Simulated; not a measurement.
SrHfN2:
```cif
data_Hf4N8Sr4
_chemical_formula_sum 'Sr4 Hf4 N8'
_space_group_name_H-M_alt 'Pna21'
_space_group_IT_number 33
_space_group_name_Hall 'P 2c -2n'
_cell_length_a 6.38617
_cell_length_b 7.89353
_cell_length_c 5.75227
_cell_angle_alpha 90.000
_cell_angle_beta 90.000
_cell_angle_gamma 90.000
loop_
_atom_site_label
_atom_site_type_symbol
_atom_site_symmetry_multiplicity
_atom_site_Wyckoff_symbol
_atom_site_fract_x
_atom_site_fract_y
_atom_site_fract_z
_atom_site_occupancy
Sr1 Sr 4 a 0.41715 0.12073 0.47669 1
Hf1 Hf 4 a 0.06477 0.12631 0.99539 1
N1 N 4 a 0.11934 0.66266 0.42874 1
N2 N 4 a 0.04547 0.09158 0.34520 1
```

Relaxed at zero pressure with r²SCAN (plane waves, PAW).

### Question
The volume is lowered by 6 % and shape and atoms relax at that volume. What pressure results, and how do the axes share the change?

### Answer
5.6 GPa; a -3.5 %, b 2.2 %, c -4.6 %; the energy rises by 20 meV/atom.

### Question
The gap sampled on the k-mesh is 2.58 eV before. And after?

### Answer
2.86 eV.

### Question
Give the new structure.

### Answer

Space group Pna2₁ (No. 33); a = 6.159 Å, b = 8.064 Å, c = 5.488 Å, α = β = γ = 90.00°

```tsv
atom	site	symmetry	x	y	z
Sr	4a	1	0.4349	0.1208	0.4701
Hf	4a	1	0.0612	0.1256	0.9911
N	4a	1	0.1154	0.6619	0.4288
N	4a	1	0.0486	0.0947	0.3561
```

The phase is kept; no other phase was compared at this pressure.

Space group Pna2_1. The start of the workflow was typed in or built on a structure type; neither database checked (COD, Materials Project) lists it. Whether it is the stable phase at ambient conditions was not checked. The r²SCAN relaxation kept the symmetry of its start; whether a distortion lowers the energy is not shown. The run is not spin-polarised. Spin–orbit coupling is left out wherever it is not named.

Potentials: the earlier of the program's two PAW sets. The files were generated under PBE; for other functionals the program regenerates the frozen cores, and for LDA and PBEsol the local potential too.
